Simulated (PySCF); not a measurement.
## Data sheet of H2AlCl2FO (SMILES O.[F][Al]([Cl])[Cl])

```json
[
 {"quantity": "dipole moment", "value": "4.96 D", "level": "PBE/def2-TZVP, PySCF", "conditions": "[1]"},
 {"quantity": "dipole moment", "value": "5.07 D", "level": "PBE0/def2-TZVP, PySCF", "conditions": "[1]"},
 {"quantity": "highest occupied level", "value": "-7.42 eV", "level": "PBE/def2-TZVP, PySCF", "conditions": "[1]"},
 {"quantity": "highest occupied level", "value": "-8.86 eV", "level": "PBE0/def2-TZVP, PySCF", "conditions": "[1]"},
 {"quantity": "mean static polarisability", "value": "52.5 bohr³", "level": "PBE/def2-TZVP, PySCF", "conditions": "[1]"},
 {"quantity": "mean static polarisability", "value": "49.8 bohr³", "level": "PBE0/def2-TZVP, PySCF", "conditions": "[1]"},
 {"quantity": "orbital gap", "value": "5.68 eV", "level": "PBE/def2-TZVP, PySCF", "conditions": "[1]"},
 {"quantity": "orbital gap", "value": "8.03 eV", "level": "PBE0/def2-TZVP, PySCF", "conditions": "[1]"}
]
```

[1] gas phase, geometry ωB97X-D3(BJ)/def2-SVP.

Each value carries the errors of the level beside it; levels differ from row to row.
